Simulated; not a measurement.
The relaxed structure here is a generated cell of Pt: the first start was made by a random draw of sites in a space group, and the end was not matched to a known phase here, so it may be hypothetical. Known forms of Pt include space group No. 225.

One stationary structure of Pt. Level of theory: PBE (plane waves to 420 eV, PAW, scalar-relativistic).

```cif
data_Pt8
_chemical_formula_sum 'Pt8'
_space_group_name_H-M_alt 'P 1'
_space_group_IT_number 1
_cell_length_a 4.70904
_cell_length_b 4.70904
_cell_length_c 10.28097
_cell_angle_alpha 90.000
_cell_angle_beta 90.000
_cell_angle_gamma 146.012
loop_
_space_group_symop_operation_xyz
  'x, y, z'
loop_
_atom_site_label
_atom_site_type_symbol
_atom_site_fract_x
_atom_site_fract_y
_atom_site_fract_z
_atom_site_occupancy
Pt1 Pt 0.77281 0.22719 0.61967 1
Pt2 Pt 0.22719 0.77281 0.11967 1
Pt3 Pt 0.04296 0.95704 0.75000 1
Pt4 Pt 0.95704 0.04296 0.25000 1
Pt5 Pt 0.50000 0.50000 0.50000 1
Pt6 Pt 0.50000 0.50000 0.00000 1
Pt7 Pt 0.77281 0.22719 0.88033 1
Pt8 Pt 0.22719 0.77281 0.38033 1
```

**Question.** Determine the symmetry and give the standard cell with its independent sites.

**Answer.** Space group Cmcm (No. 63); a = 2.7526 Å, b = 9.0068 Å, c = 10.2810 Å, α = β = γ = 90.00°

```json
[
 {"atom": "Pt", "site": "8f", "symmetry": "m..", "x": "0.0000", "y": "0.2272", "z": "0.1197"},
 {"atom": "Pt", "site": "4c", "symmetry": "m2m", "x": "0.0000", "y": "0.0430", "z": "0.7500"},
 {"atom": "Pt", "site": "4b", "symmetry": "2/m..", "x": "0.0000", "y": "0.5000", "z": "0.0000"}
]
```

**Question.** Give the shortest distances between elements (the closest pairs, up to four, under 3.6 Å).

**Answer.** Pt–Pt 2.68 Å.

```json
{
 "volume_per_atom": "15.93 Å³",
 "band_gap": "no gap (metallic)",
 "Density of states at the Fermi level": "about 1.8 states/eV/atom (0.05 eV Fermi–Dirac broadening, 18×18×5 k-mesh)"
}
```

No spin polarisation in the result.

It was reached from a disturbed copy of a I4₁md (No. 109) cell, against which it lies -0.20 eV/atom.
